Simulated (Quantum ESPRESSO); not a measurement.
Cs2KYF6, space group I4/mmm (No. 139):

```yaml
crystal:
  lattice:
    - [0.00000, 4.85874, 4.71442]
    - [4.85874, 0.00000, 4.71442]
    - [4.85874, 4.85874, 0.00000]
  atoms:
    - { symbol: K, position: [0.50000, 0.50000, 0.50000] }
    - { symbol: Cs, position: [0.75000, 0.75000, 0.75000] }
    - { symbol: Cs, position: [0.25000, 0.25000, 0.25000] }
    - { symbol: Y, position: [0.00000, 0.00000, 0.00000] }
    - { symbol: F, position: [0.77436, 0.22564, 0.22564] }
    - { symbol: F, position: [0.22564, 0.77436, 0.77436] }
    - { symbol: F, position: [0.22564, 0.77436, 0.22564] }
    - { symbol: F, position: [0.77436, 0.22564, 0.77436] }
    - { symbol: F, position: [0.23004, 0.23004, 0.76996] }
    - { symbol: F, position: [0.76996, 0.76996, 0.23004] }
```
The cell was made here from a computed Materials Project entry: strained by -2 % along the cube axis and by +1 % across it, atoms relaxed (PBE without dispersion, pw.x of a modified build of Quantum ESPRESSO, symmetry kept). The parent is Cs2KYF6 in Fm-3m; whether this form has been observed was not checked. Stability against distortions was not tested. The run has no spin polarisation.

| site | Wyckoff letter | site symmetry |
|---|---|---|
| K | b | 4/mmm |
| Cs | d | -4m2 |
| Y | a | 4/mmm |
| F1 | h | m2m |
| F2 | e | 4mm |

Cores are frozen. Against all-electron runs on small test molecules, this scheme's |Vzz| missed by +10 % on K, −6 to +4 % (−29 % in KF) on F. Y had no test against all-electron runs.

Where does symmetry force the field gradient to vanish or to be axial, and what does PBE PAW (JTH datasets; density from pw.x of Quantum ESPRESSO, gradients reconstructed from it by a script) give?


```
site                                by symmetry  Vzz (a.u.)   η_Q
----  -----------------------------------------  ----------  ----
K     axial, η = 0 (an axis of order 3 or more)      -0.137  0.00
Cs    axial, η = 0 (an axis of order 3 or more)  under 0.02     –
Y     axial, η = 0 (an axis of order 3 or more)      -0.164  0.00
F1                                    η is free       0.066  0.38
F2    axial, η = 0 (an axis of order 3 or more)       0.022  0.00
```
